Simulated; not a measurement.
### Question
Volume from PBEsol minus that from HSE06 (% of the latter), each on its own relaxed cell (plane waves, PAW; no spin–orbit coupling, no Hubbard U), over 19 phases of the class «transition-metal oxides»: what sign and size do you expect?

### Answer
Mean -1.2 %, median -0.7 %, mean absolute 1.3 %; eight in ten lie between -4.0 and 0.0 %, and 11 % are above zero.

Some cases that may be named, with their rank among the 19 from the lowest: Ag2O, Pn-3m (Ag on 4c, O on 2a) -5.2 % (rank 1); CrCuO2, C2/m (Cu on 2a, Cr on 2d, O on 4i) -4.3 % (rank 2); HfO2, fluorite -0.7 % (rank 10); FeO, rock salt -0.5 % (rank 12); NbAgO3, cubic perovskite 0.0 % (rank 17); WO2, P4_2/mnm (W on 2b, O on 4g) 0.5 % (rank 19).

The phases are those computed here (of each formula those with measured values and the lowest at some level), not a balanced benchmark, and neither functional is the truth. Pairs that end in unlike spin orders or unlike minima (c/a over 6 % apart, 30 % for weakly bound crystals), magnets with 4f shells, solids of gases and phases set aside for tests are left out.

4 of the phases carry moments, in the orders computed and without U.

Spin orders computed, not proven ground states: CrCuO2, C2/m (Cu on 2a, Cr on 2d, O on 4i) with PBEsol antiferromagnetic; CrCuO2, C2/m (Cu on 2a, Cr on 2d, O on 4i) with HSE06 antiferromagnetic; FeO, rock salt with PBEsol ferromagnetic; FeO, rock salt with HSE06 ferromagnetic. Not the usual ambient phase: HfO2, fluorite. Standing as an ambient phase not checked: NbAgO3, cubic perovskite; WO2, P4_2/mnm (W on 2b, O on 4g). Began spin-polarised and lost the moments: WO2, P4_2/mnm (W on 2b, O on 4g) with PBEsol; WO2, P4_2/mnm (W on 2b, O on 4g) with HSE06. Unstable at this level: Ag2O, Pn-3m (Ag on 4c, O on 2a) with PBEsol; NbAgO3, cubic perovskite with PBEsol. All cells were relaxed under the symmetry of their starts (and spin orders); stability against distortions was not tested throughout. Cells of antiferromagnets are given as chemical subcells. Named crystals with no word on spin ran without spin polarisation. No Hubbard U is applied. Scalar-relativistic: spin–orbit coupling is off unless named, which matters more the heavier the elements.

Potentials: the later of the program's two PAW sets.

The program is a plane-wave DFT code.
